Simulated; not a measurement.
Q: AlN (rock salt, Fm-3m) is relaxed with DFT-r²SCAN with PAW potentials. What lattice parameters of the conventional cell result?

A: a = 4.038 Å.

Q: Is it a metal or does it have a gap at this level?

A: A gap of 5.52 eV, indirect.

This is a known high-pressure phase of the composition, computed here at zero pressure and temperature. The r²SCAN relaxation kept the symmetry of its start; its stability against distortions is not shown here. The volume moved by -17 % from the start of the relaxation.

Potentials: the later of the program's two PAW sets.
